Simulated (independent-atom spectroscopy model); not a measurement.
**Microprobe k-ratios of ThRu₂**

Material: ThRu₂, density 12.872 g/cm³ (from a cell in the Crystallography Open Database). k-ratios are calculated against notional pure-element standards by Monte Carlo with 8000 tracks; absorption is included, secondary fluorescence is not, and H to Be give no line.

Input settings:

```yaml
task: "epma"
elements: ["Th", "Ru"]
counts: [1, 2]
density: 12.872   # g/cm^3
beam_energy: 5.0   # keV
take_off_angle: 40   # deg
```

Beam 5 keV at normal incidence, take-off angle 40°.

| line | mass share (%) | k-ratio | k / mass fraction | escaping fraction | mean depth (nm) |
| --- | --- | --- | --- | --- | --- |
| Th Mα | 53.4 | 0.449 | 0.84 | 0.96 | 16 |
| Ru Lα | 46.6 | 0.539 | 1.16 | 0.97 | 18 |

Run: 0.36 s of CPU time on 1 thread of Intel(R) Xeon(R) Processor @ 2.60GHz (shared host), peak memory 0.87 GiB. The time includes the standards where they had not yet been cached.
